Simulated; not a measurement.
Relaxed-ion elastic tensor of NbIr (L1₀ or tetragonal B2, P4/mmm) in GPa (Voigt order), PBEsol in a plane-wave PAW code; density 15.22 g/cm³, 15.56 Å³ per atom.

|  | 1 | 2 | 3 | 4 | 5 | 6 |
|---|---|---|---|---|---|---|
| 1 | 465 | 144 | 215 | 0.0 | 0.0 | 0.0 |
| 2 | 144 | 465 | 215 | 0.0 | 0.0 | 0.0 |
| 3 | 215 | 215 | 461 | 0.0 | 0.0 | 0.0 |
| 4 | 0.0 | 0.0 | 0.0 | 148 | 0.0 | 0.0 |
| 5 | 0.0 | 0.0 | 0.0 | 0.0 | 148 | 0.0 |
| 6 | 0.0 | 0.0 | 0.0 | 0.0 | 0.0 | 54.5 |

Is the crystal mechanically stable?

Yes: the smallest eigenvalue of C is 54.5 GPa.

Work out the Voigt, Reuss and Hill averages.

K_V = 282, K_R = 280, K_H = 281; G_V = 124, G_R = 106, G_H = 115 GPa.

Give Young's modulus, Poisson's ratio, Pugh's ratio and the universal anisotropy index.

E = 9KG/(3K + G) = 304 GPa; ν = 0.32; K/G = 2.44 (ductile by the Pugh limit of 1.75); A_U = 5G_V/G_R + K_V/K_R − 6 = 0.87.

Estimate the sound speeds and the Debye temperature.

v_l = √((K + 4G/3)/ρ) = 5350 m/s, v_t = √(G/ρ) = 2750 m/s, mean 3080 m/s; Θ = (h/k)(3n/4πV)^(1/3) v_m = 368 K.

Solve the Christoffel equation for the three sound speeds along x, y, z.

Eigenvalues of C_ijkl n_j n_l equal ρv². In km/s, slowest first: x 1.89, 3.11, 5.53; y 1.89, 3.11, 5.53; z 3.11, 3.11, 5.51.

How much does each axis shrink under pressure?

Linear compressibilities β_i = Σ_j S_ij (j = 1 to 3): x 1.3, y 1.3, z 0.95 per TPa.

The workflow started from an entry of the Crystallography Open Database (COD). Whether it is the stable phase at ambient conditions was not checked. Symmetry was held in the PBEsol relaxation; its stability against distortions is not shown here. The run is not spin-polarised. As this level gives no gap, shear constants depend on the k-mesh and smearing (Fermi–Dirac, 0.1 eV here). Scalar-relativistic: spin–orbit coupling is off unless named, which matters more the heavier the elements.

Potentials: the later of the program's two PAW sets.
